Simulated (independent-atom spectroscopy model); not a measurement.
Electron backscattering and penetration of GdCo₂B₂C

Material: GdCo₂B₂C, density 7.867 g/cm³ (from a DFT-relaxed cell). Monte Carlo simulation with 6000 electron tracks, free-atom Dirac elastic cross sections and the Joy-Luo stopping power; no straggling, secondaries or channelling.

Input settings:

```yaml
task: "sem"
elements: ["Gd", "Co", "B", "C"]
counts: [1, 2, 2, 1]
density: 7.867   # g/cm^3
beam_energy: [10, 20, 50]   # keV
tilt: 30   # deg
```

Beam tilt 30° from the normal.

```
beam (keV)  backscatter coefficient  mean exit energy / beam energy  depth holding 99 % of tracks (nm)  median deposition depth (nm)  radius holding 90 % of exits (nm)
        10                     0.37                            0.72                                390                           110                                210
        20                     0.40                            0.73                               1200                           340                                680
        50                     0.41                            0.73                               5200                          1500                               3000
```

Run: 2.8 s of CPU time on 1 thread of Intel(R) Xeon(R) Processor @ 2.60GHz (shared host), peak memory 0.87 GiB.
